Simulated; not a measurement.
CoO (wurtzite, P6_3mc) at seven volumes, r²SCAN (plane waves, PAW), shape and atoms relaxed at each. One row is withheld.

| V (Å³/atom) | P (GPa) | gap on the k-mesh (eV) |
|---|---|---|
| 10.571 | ? | ? |
| 10.920 | 10.05 | 0.78 |
| 11.268 | 4.68 | 0.75 |
| 11.617 | 0.00 | 0.72 |
| 11.965 | -4.04 | 0.69 |
| 12.314 | -7.53 | 0.67 |
| 12.662 | -10.54 | 0.65 |

Q: Fit the shown pressures and predict the withheld one.

A: P = (3/2)B₀(x^(7/2) − x^(5/2))[1 + (3/4)(B′ − 4)(x − 1)] with x = (V₀/V)^(2/3). Least squares on the six rows gives V₀ = 11.617 Å³/atom, B₀ = 144 GPa, B′ = 3.83. At V = 10.571, x = 1.0649 and P = 16.28 GPa. The run itself gave 16.21 GPa.

Q: Do the same for the gap.

A: A parabola in y = ln(V/V₀) gives E_g = 0.72 + (-0.9)y + (1)y² eV; at y = -0.0944 that is 0.81 eV. The run gave 0.81 eV.

The first step of the workflow began from a Materials Project structure, measured or hypothetical; the Crystallography Open Database copy checked does not list it. It is not the phase usual at ambient conditions (space group No. 225). The r²SCAN relaxation kept the symmetry of its start, as lowered by the spin order; whether a distortion lowers the energy is not shown. The final state is antiferromagnetic, chosen from 3 collinear starts compared on coarse meshes (ties went to the first, and starts can fall back to one state), not a proven ground state. Other orbital occupations within this spin state were not tried. No Hubbard U is applied.

Potentials: the later of the program's two PAW sets.
